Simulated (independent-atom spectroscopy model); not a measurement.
**Sr₄Al₆SO₁₆: photoelectron survey**

Material: Sr₄Al₆SO₁₆, density 3.179 g/cm³ (from a DFT-relaxed cell). Simulated without chemical shifts from Dirac-Slater cross sections, dipole angular factors and TPP-2M paths; analyser transmission is flat. The TPP-2M gap parameter is set to 0, which shortens the paths if the solid is an insulator. Listed are full shells bound by more than 14 eV, with kinetic energy above 150 eV and area above 1 % of the strongest (a doublet is listed only if both partners pass the cuts on binding and kinetic energy, and then whole if its stronger partner passes 1 %); Auger lines and the 2s levels of N, O and F are left out, and shallow levels are bands in real solids.

Conditions: photon energy 1486.7 eV, 90° between source and analyser.

```
binding energy (eV)  assignment  relative intensity
               20.1    Sr 4p3/2                 5.7
               21.6    Sr 4p1/2                 3.0
               38.9       Sr 4s                 3.5
               72.6       Al 2p                 7.7
              117.8       Al 2s                12.9
              134.2    Sr 3d5/2                28.6
              136.0    Sr 3d3/2                19.7
              162.5     S 2p3/2                 2.6
              163.6     S 2p1/2                 1.3
              230.9        S 2s                 3.8
              270.0    Sr 3p3/2                42.6
              280.3    Sr 3p1/2                21.7
              358.7       Sr 3s                18.5
              532.0        O 1s               100.0
```
